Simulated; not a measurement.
In r²SCAN in a plane-wave PAW code, InP in the hexagonal phase (P6_3mc; In on 2b, P on 2b, In on 2a, P on 2a) relaxes to a = 4.173 Å, c = 13.664 Å. In on 2b has 4 nearest neighbours from 2.56 Å (tetrahedral); P on 2b has 4 nearest neighbours from 2.56 Å (tetrahedral); In on 2a has 4 nearest neighbours from 2.56 Å (tetrahedral); P on 2a has 4 nearest neighbours from 2.56 Å (tetrahedral). Against the elements it lies at -0.38 eV/atom, with no fitted shifts.

It is gapped at this level: 1.07 eV (direct). The valence maximum lies at Γ and the conduction minimum at Γ. HSE06 on the same cell gives 1.40 eV. Gap from r²SCAN with spin–orbit coupling: 1.04 eV. The electron mass is 0.073, 0.079, 0.079 mₑ (principal values).

An equation-of-state fit gives a bulk modulus of 68.1 GPa. The relaxed-ion elastic constants in GPa are C11 = 117, C12 = 49.4, C13 = 36.9, C33 = 133, C44 = 29.1. The elastic constants imply a Debye temperature near 303 K. Bader charges are In +0.97 to +0.98, P -0.98 to -0.97 e.

The start of the workflow was typed in or built on a structure type; the Crystallography Open Database copy checked does not list it. It is not the phase usual at ambient conditions (space group No. 216). The r²SCAN relaxation kept the symmetry of its start; whether a distortion lowers the energy is not shown. The references are the lowest solids computed at this level, not always the standard phases. Spin–orbit coupling is left out wherever it is not named.

Potentials: the later of the program's two PAW sets.
